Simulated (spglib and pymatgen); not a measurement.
RbGdSe$_{2}$: one structure

Space group R-3m, hexagonal axes (No. 166); a = b = 4.272 Å, c = 23.826 Å, α = β = 90.00°, γ = 120.00°

| atom | site | symmetry | x | y | z |
|---|---|---|---|---|---|
| Rb | 3a | -3m | 0.0000 | 0.0000 | 0.0000 |
| Gd | 3b | -3m | 0.0000 | 0.0000 | 0.5000 |
| Se | 6c | 3m | 0.0000 | 0.0000 | 0.2325 |

Question: Treat the ions as point charges Rb +1, Gd +3, Se -2: what are the Madelung potentials and the lattice sum per formula unit?

Answer: Ewald energy -72.77 eV per RbGdSe2 (-7021 kJ/mol). Potentials: Rb (3a) -9.35 V, Gd (3b) -22.71 V, Se (6c) 17.01 V (zero of potential: the cell average). This is the point-charge term alone, without repulsion, polarisation or covalency.

Structure: Materials Project mp-10781, relaxed with DFT. Analysis: spglib and pymatgen, 0.01 Å.
